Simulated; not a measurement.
Input:

Input:
```yaml
crystal:
  lattice:
    - [5.9034054386, 0.0, 0.0]
    - [0.0, 3.5642034148, 0.0]
    - [0.0, 0.0, 6.9522033036]
  atoms:
    - { symbol: Ca, position: [0.2505161481, 0.25, 0.8916501202] }
    - { symbol: Ca, position: [0.7494838519, 0.75, 0.1083498798] }
    - { symbol: Ca, position: [0.2494838519, 0.75, 0.3916501202] }
    - { symbol: Ca, position: [0.7505161481, 0.25, 0.6083498798] }
    - { symbol: F, position: [0.4817072377, 0.25, 0.1627230292] }
    - { symbol: F, position: [0.5182927623, 0.75, 0.8372769708] }
    - { symbol: F, position: [0.0182927623, 0.75, 0.6627230292] }
    - { symbol: F, position: [0.9817072377, 0.25, 0.3372769708] }
    - { symbol: F, position: [0.6420399452, 0.75, 0.424294026] }
    - { symbol: F, position: [0.3579600548, 0.25, 0.575705974] }
    - { symbol: F, position: [0.8579600548, 0.25, 0.924294026] }
    - { symbol: F, position: [0.1420399452, 0.75, 0.075705974] }
kpoints:
  mp_grid: { grid: [5, 8, 4] }
basis: { xc_grid: 2 }
hamiltonian:
  xc: pbesol
  pseudopotentials: { paw: { folder: ./paw }, kind: paw }
scf:
  occupations: { method: gaussian, width: 0.01 }
relax:
  f_tol: 0.002
  max_steps: 60
  cell: { stress_tol: 0.015 }
output: { eigenvalues: true }
```

Output (shortened):

```
Pseudopotential: Ca, paw, valence charge 10
Pseudopotential: F, paw, valence charge 7
Functional definition: PBEsol
Crystal: 12 atoms, lattice volume = 146.281 Å³
Basis set: ecut = 420 eV, 2855 PW (Γ), exchange–correlation on 80×48×96 points (8 copies of the dense FFT grid, shifted against one another)
Bands: 60, of which v1, the nominal top of the filled ones, is band 48 counted from 1 (47 counted from 0)
Symmetry: 8 space group operations
Space group: Pnma (ITA 62), of the structure as read, at distance tolerance 5.3e-5 Å
k-points: 45 of 160
SCF iter   1: F=—  HF=-13616.787065 eV  |F-HF|=—  |Δ(HF+E_count)|=         —  Δρ=1.91e-1  dr2=5.04e1  ethr=3.10e-3  ⟨swp⟩=10.1  Hψ=13983  notcnv=0  defer=7
preconditioner: auto → Resta (q_TF=auto, 2.543 Å⁻¹)
SCF iter   2: F=—  HF=-13604.425188 eV  |F-HF|=—  |Δ(HF+E_count)|=    1.24e1  Δρ=7.22e-2  dr2=4.74e0  ethr=3.10e-3  ⟨swp⟩=5.5  Hψ=7191  notcnv=0  defer=321
SCF iter   3: F=—  HF=-13603.370990 eV  |F-HF|=—  |Δ(HF+E_count)|=    1.05e0  Δρ=2.39e-2  dr2=1.09e0  ethr=3.10e-3  ⟨swp⟩=2.1  Hψ=5036  notcnv=0  defer=321
SCF iter   4: F=—  HF=-13603.098379 eV  |F-HF|=—  |Δ(HF+E_count)|=   2.73e-1  Δρ=7.61e-3  dr2=1.03e-1  ethr=1.14e-3  ⟨swp⟩=4.6  Hψ=5242  notcnv=0  defer=321
SCF iter   5: F=—  HF=-13603.088959 eV  |F-HF|=—  |Δ(HF+E_count)|=   9.42e-3  Δρ=4.23e-3  dr2=1.63e-2  ethr=1.08e-4  ⟨swp⟩=4.9  Hψ=5267  notcnv=0  defer=321
SCF iter   6: F=—  HF=-13603.086593 eV  |F-HF|=—  |Δ(HF+E_count)|=   2.37e-3  Δρ=9.60e-4  dr2=7.95e-4  ethr=1.70e-5  ⟨swp⟩=3.6  Hψ=4884  notcnv=0  defer=321
SCF iter   7: F=—  HF=-13603.087220 eV  |F-HF|=—  |Δ(HF+E_count)|=   6.27e-4  Δρ=1.70e-4  dr2=3.36e-5  ethr=8.29e-7  ⟨swp⟩=2.4  Hψ=5032  notcnv=0  defer=321
SCF iter   8: F=—  HF=-13603.087055 eV  |F-HF|=—  |Δ(HF+E_count)|=   1.65e-4  Δρ=3.05e-5  dr2=1.14e-6  ethr=3.50e-8  ⟨swp⟩=2.0  Hψ=4363  notcnv=0  defer=321
SCF iter   9: F=-13603.087056 eV  HF=-13603.087056 eV  |F-HF|=3.39e-9  |Δ(HF+E_count)|=   1.03e-6  Δρ=5.75e-6  dr2=4.67e-8  ethr=1.04e-10  ⟨swp⟩=15.8  Hψ=15960  notcnv=0
SCF 1 converged in 9 iterations: F = -13603.087056 eV  dr2 = 4.67e-8
relax step   1: F+E_penalty+E_count = -13603.08705554 eV  Δ(F+E_penalty+E_count) = +0.000e0 eV  max|allowed force component| = 1.624e-4 eV/Å  Δτ_max = 0.0000 Å  P = -0.004 GPa  Ω = 146.281 Å³  (9 SCF iters, dr2 threshold 1.00e-7 eV, accepted)
Crystal: 12 atoms, lattice volume = 146.281 Å³
iter 1 solved again at ethr=1.53e-7 eV; its pass at ethr=3.10e-3 eV (dr2=1.47e-4 eV) is discarded
SCF iter   1: F=—  HF=-13603.087269 eV  |F-HF|=—  |Δ(HF+E_count)|=         —  Δρ=1.03e-5  dr2=7.92e-8  ethr=1.53e-7  ⟨swp⟩=4.5  Hψ=20559  notcnv=0
preconditioner: auto → Resta (q_TF=auto, 2.543 Å⁻¹)
SCF iter   2: F=—  HF=-13603.087056 eV  |F-HF|=—  |Δ(HF+E_count)|=   2.14e-4  Δρ=5.54e-6  dr2=2.94e-8  ethr=8.25e-11  ⟨swp⟩=3.3  Hψ=6188  notcnv=0
SCF iter   3: F=—  HF=-13603.087056 eV  |F-HF|=—  |Δ(HF+E_count)|=   7.03e-9  Δρ=2.75e-6  dr2=8.80e-9  ethr=3.06e-11  ⟨swp⟩=2.1  Hψ=3813  notcnv=0
SCF iter   4: F=—  HF=-13603.087056 eV  |F-HF|=—  |Δ(HF+E_count)|=   8.99e-9  Δρ=9.56e-7  dr2=1.21e-9  ethr=9.17e-12  ⟨swp⟩=2.9  Hψ=5259  notcnv=0
SCF iter   5: F=—  HF=-13603.087056 eV  |F-HF|=—  |Δ(HF+E_count)|=  5.51e-10  Δρ=4.89e-7  dr2=1.23e-10  ethr=1.26e-12  ⟨swp⟩=2.0  Hψ=4680  notcnv=0
SCF iter   6: F=—  HF=-13603.087056 eV  |F-HF|=—  |Δ(HF+E_count)|=  1.20e-10  Δρ=2.88e-7  dr2=5.22e-11  ethr=1.00e-12  ⟨swp⟩=1.0  Hψ=2700  notcnv=0
SCF iter   7: F=-13603.087056 eV  HF=-13603.087056 eV  |F-HF|=3.64e-12  |Δ(HF+E_count)|=  2.55e-11  Δρ=1.03e-7  dr2=5.86e-12  ethr=1.00e-12  ⟨swp⟩=4.5  Hψ=11318  notcnv=0
SCF 2 converged in 7 iterations: F = -13603.087056 eV  dr2 = 5.86e-12
relax step   2: F+E_penalty+E_count = -13603.08705555 eV  Δ(F+E_penalty+E_count) = -1.563e-8 eV  max|allowed force component| = 6.164e-5 eV/Å  Δτ_max = 0.0000 Å  P = -0.004 GPa  Ω = 146.281 Å³  stress off target by 5.14e-3 GPa  SCF on the basis re-selected at …
basis re-selected at this cell: Δ(F+E_penalty+E_count) = -1.563e-8 eV, ΔP = +0.000 GPa vs the last step
the relaxation is at rest under the 8 symmetry operations that the run kept from its start: a minimum is not shown …
SCF converged after 7 iterations
Free energy (F): -13603.087056 eV
Harris-Foulkes:  -13603.087056 eV  (|F-HF|=3.64e-12)
Internal energy: -13603.087056 eV  (E = F + TS)
E sigma→0 (E₀):  -13603.087056 eV
Fermi energy:    8.257686 eV
--- Per-component energies (eV) ---
  E_band       = -638.522158
  E_kinetic    = 2603.604456
  E_local      = -6486.879744  (includes V_loc(G=0)·N_el)
  E_nonlocal   = 1063.721199
  E_hartree    = 2238.323834
  E_xc         = -1120.714069
  E_vxc        = -1425.166382  (∫ρ·V_xc dr)
  E_paw        = -4959.250013  (= ΣΔE_a)
  E_vpaw       = -870.454876  (= ΣTr[D̂ρ^β])
  E_aug_tail   = 0.005567  (compensation charges beyond the density's cutoff)
  E_ewald      = -6942.713004
  E_core_change = 0.814719  (= ΣΔE_core)
  E_smearing   =  0.000000  (= −TS)
  E_closure    = 0.000000  (closes the sum)
  Σ components = -13603.087056   (vs F -13603.087056, Δ=0.00e0)
  [band-id]    e_kinetic+e_local+e_nonlocal+2·e_hartree+e_vxc+e_vpaw+e_augmentation_tail = -638.522111   (vs E_band -638.522158, Δ=4.70e-5)
--- Forces (eV/Å), atoms counted from 1 ---
  atom   1  Ca    -0.00000376     0.00000000     0.00000053
  atom   2  Ca     0.00000376     0.00000000    -0.00000053
  atom   3  Ca     0.00000376     0.00000000     0.00000053
  atom   4  Ca    -0.00000376     0.00000000    -0.00000053
  atom   5  F     -0.00005392     0.00000000     0.00003440
  atom   6  F      0.00005392     0.00000000    -0.00003440
  atom   7  F      0.00005392     0.00000000     0.00003440
  atom   8  F     -0.00005392     0.00000000    -0.00003440
  atom   9  F      0.00000897     0.00000000     0.00006164
  atom  10  F     -0.00000897     0.00000000    -0.00006164
  atom  11  F     -0.00000897     0.00000000     0.00006164
  atom  12  F      0.00000897     0.00000000    -0.00006164
  max |Σ_I F_I| component: 5.76e-19 eV/Å
--- Stress (GPa, compression-positive) ---
       -0.003819       0.000000       0.000000
        0.000000      -0.002632       0.000000
        0.000000       0.000000      -0.005140
  P = ⅓ Tr σ = -0.0039 GPa (-0.039 kbar)
--- Band table (eV; the first three rows and the last of 45) ---
  k-point 0: bands = ["-31.4087", "-31.3625", "-31.3559", "-31.3525", "-16.0734", "-15.7331", "-15.6518", "-15.2965", "-15.2285", "-15.0728", "-14.8286", "-14.7610", "-12.4981", "-12.4858", "-12.4382", "-12.4148", "-12.3964", "-12.3891", "-12.3888", …
  k-point 1: bands = ["-31.4035", "-31.3735", "-31.3515", "-31.3512", "-16.0267", "-15.7332", "-15.6630", "-15.3195", "-15.2669", "-15.0858", "-14.8167", "-14.7610", "-12.4770", "-12.4332", "-12.4286", "-12.3969", "-12.3938", "-12.3909", "-12.3868", …
  k-point 2: bands = ["-31.3899", "-31.3899", "-31.3499", "-31.3499", "-15.8962", "-15.8962", "-15.4935", "-15.4935", "-15.1836", "-15.1836", "-14.7761", "-14.7761", "-12.4545", "-12.4545", "-12.4125", "-12.4125", "-12.3886", "-12.3886", "-12.2625", …
  k-point 44: bands = ["-31.3490", "-31.3490", "-31.3420", "-31.3420", "-15.8237", "-15.8237", "-15.7627", "-15.7627", "-14.9759", "-14.9759", "-14.9428", "-14.9428", "-12.5471", "-12.5471", "-12.5210", "-12.5210", "-12.4143", "-12.4143", "-12.3826", …
--- Relaxed structure (1 steps of the walk, 1 accepted, 1 SCFs on fresh bases) ---
  F+E_penalty+E_count = -13603.08705555 eV   max|allowed force component| = 6.164e-5 eV/Å   (the final SCF, on the basis selected at the relaxed cell)
  cell:  # Å, volume = 146.2809 Å³
    - [5.9034054386, 0.0, 0.0]
    - [0.0, 3.5642034148, 0.0]
    - [0.0, 0.0, 6.9522033036]
  atoms:
    - { symbol: Ca, position: [0.2505161481, 0.25, 0.8916501202] }
    - { symbol: Ca, position: [0.7494838519, 0.7500000000000001, 0.1083498798] }
    - { symbol: Ca, position: [0.24948385190000003, 0.7500000000000001, 0.3916501202] }
    - { symbol: Ca, position: [0.7505161481, 0.25, 0.6083498798] }
    - { symbol: F, position: [0.4817072377, 0.25, 0.1627230292] }
    - { symbol: F, position: [0.5182927623, 0.7500000000000001, 0.8372769708] }
    - { symbol: F, position: [0.018292762300000005, 0.7500000000000001, 0.6627230291999999] }
    - { symbol: F, position: [0.9817072377000001, 0.25, 0.3372769708] }
    - { symbol: F, position: [0.6420399452000001, 0.7500000000000001, 0.424294026] }
    - { symbol: F, position: [0.35796005480000004, 0.25, 0.575705974] }
    - { symbol: F, position: [0.8579600548, 0.25, 0.924294026] }
    - { symbol: F, position: [0.14203994520000002, 0.7500000000000001, 0.075705974] }
```

Cost: roughly 70 core-seconds on shared cores.

The workflow started from a Materials Project entry (that database holds measured and hypothetical structures alike); the Crystallography Open Database copy checked does not list it. It is not the phase usual at ambient conditions (space group No. 225). The cell was relaxed with PBEsol under the symmetry of its start; whether a distortion lowers the energy is not shown.

Potentials: the earlier of the program's two PAW sets. The files were generated under PBE; for other functionals the program regenerates the frozen cores, and for LDA and PBEsol the local potential too.

The program is a plane-wave DFT code.
